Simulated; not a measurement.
## Relaxation of MgGa$_{4}$Co$_{3}$

These are results of DFT PBE, scalar-relativistic, plane waves, PAW, not measurements. Run with 420 eV cutoff, 8×8×8 k-mesh, Gaussian smearing of 0.10 eV, collinear spin.

What was changed: 1 of 4 Co sites taken by Mg, cell and atoms relaxed.

Command:

```bash
dft run input.yaml --threads 1 --pin off --max-ram 2560MiB --backend cpu --events-out ev --progress --plain --runs-dir out
```

Input:

```yaml
crystal:
  lattice:
    - [-3.009219968, 3.009219968, 3.009219968]
    - [3.009219968, -3.009219968, 3.009219968]
    - [3.009219968, 3.009219968, -3.009219968]
  atoms:
    - { symbol: Ga, position: [0.5, 0.5, 0.5] }
    - { symbol: Ga, position: [0.0, 0.0, 0.5] }
    - { symbol: Ga, position: [0.0, 0.5, 0.0] }
    - { symbol: Ga, position: [0.5, 0.0, 0.0] }
    - { symbol: Co, position: [0.0, 0.5, 0.5], spin: 3.0 }
    - { symbol: Mg, position: [0.5, 0.0, 0.5] }
    - { symbol: Co, position: [0.5, 0.5, 0.0], spin: 3.0 }
    - { symbol: Co, position: [0.0, 0.0, 0.0], spin: 3.0 }
basis:
  ecutwfc: 420
kpoints:
  mp_grid: { grid: [8, 8, 8] }
hamiltonian:
  xc: pbe
scf:
  occupations: { method: gaussian, width: 0.1 }
output:
  forces: true
  stress: true
  eigenvalues: true
  populations: true
magnetization:
  spin_polarized: true
relax:
  adjacent_minimum: "off"
  f_tol: 0.015
  max_steps: 60
  cell: { stress_tol: 0.15 }
```

F is the free energy. Steps run on the plane waves of an earlier cell, but the last one, and at times one on the way, on a freshly chosen basis, so a repeated geometry can differ a little in energy.

Steps:

| step | F − F(1) (eV) | largest force component (eV/Å) | V (Å³/atom) | P (GPa) |
| --- | --- | --- | --- | --- |
| 1 | 0.0000 | 0.000 | 13.625 | -3.09 |
| 2 | -0.0292 | 0.000 | 13.346 | -0.90 |
| 3 | -0.0321 | 0.000 | 13.235 | 0.05 |
| 4 | -0.0304 | 0.000 | 13.235 | 0.05 |

Relaxed structure:

```cif
data_structure
_symmetry_space_group_name_H-M 'P 1'
_symmetry_Int_Tables_number 1
_cell_length_a 5.1620
_cell_length_b 5.1620
_cell_length_c 5.1620
_cell_angle_alpha 109.471
_cell_angle_beta 109.471
_cell_angle_gamma 109.471
_cell_volume 105.88
loop_
_atom_site_label
_atom_site_type_symbol
_atom_site_fract_x
_atom_site_fract_y
_atom_site_fract_z
_atom_site_occupancy
Ga1 Ga 0.50000 0.50000 0.50000 1
Ga2 Ga 0.00000 0.00000 0.50000 1
Ga3 Ga 0.00000 0.50000 0.00000 1
Ga4 Ga 0.50000 0.00000 0.00000 1
Co1 Co 0.00000 0.50000 0.50000 1
Mg1 Mg 0.50000 0.00000 0.50000 1
Co2 Co 0.50000 0.50000 0.00000 1
Co3 Co 0.00000 0.00000 0.00000 1
```

It takes space group Im-3m (No. 229, cubic). The conventional cell has a = 5.961 Å, b = 5.961 Å, c = 5.961 Å, α = 90.00°, β = 90.00°, γ = 90.00°. Ga (site symmetry -3m) is surrounded by 6 Co at 2.58 Å and 2 Mg at 2.58 Å. Co (site symmetry 4/mmm) has 8 Ga at 2.58 Å as nearest neighbours. Mg (site symmetry m-3m) is surrounded by 8 Ga at 2.58 Å.

The run converged. Time: 82 s on 1 thread of Intel(R) Xeon(R) 6975P-C (Granite Rapids), with other jobs on the host, peak memory 0.72 GiB.